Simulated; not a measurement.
**SnSe and its competing phases**

These are results of an electronic-structure code, DFT PBE+D3(BJ), scalar-relativistic, plane waves, PAW, not measurements. All cells share a 420 eV cutoff and Γ-centred k meshes spaced at most about 0.3 Å⁻¹ (2π included). No spin polarisation.

Formation energies are uncorrected and refer to the elements' standard structures at the same level. The references include grey tin.

Temperature and zero-point effects are left out.

The competitors are the elements and 3 reference phases of this chemical system (from databases or known types: Sn3Se, SnSe, SnSe2), relaxed at the same level; other known phases may be missing.

The candidate was reached from: sheets of the InSe type stacked, one a cell.

```cif
data_structure
_symmetry_space_group_name_H-M 'P 1'
_symmetry_Int_Tables_number 1
_cell_length_a 3.9211
_cell_length_b 3.9211
_cell_length_c 11.0325
_cell_angle_alpha 90.000
_cell_angle_beta 90.000
_cell_angle_gamma 120.000
_cell_volume 146.90
loop_
_atom_site_label
_atom_site_type_symbol
_atom_site_fract_x
_atom_site_fract_y
_atom_site_fract_z
_atom_site_occupancy
Sn1 Sn 0.00000 0.00000 0.19037 1
Sn2 Sn 0.00000 0.00000 0.80963 1
Se1 Se 0.33333 0.66667 0.33173 1
Se2 Se 0.33333 0.66667 0.66827 1
```

**Question.** Where does it stand against these competitors?

**Answer.** Not the lowest form: another structure of the same formula lies lower. Its formation energy is -0.289 eV/atom. The lowest competing phase at this composition is this:

| phase | space group | source | share of atoms | ΔE_f (eV/atom) |
| --- | --- | --- | --- | --- |
| SnSe | Pnma (No. 62) | Materials Project | 1.0000 | -0.486 |

The candidate lies 197 meV/atom above this phase. The candidate matches no cell in the subsets of the Crystallography Open Database and the Materials Project at hand. It is metastable at best. Whether it is a true minimum wasn't tested by phonons.
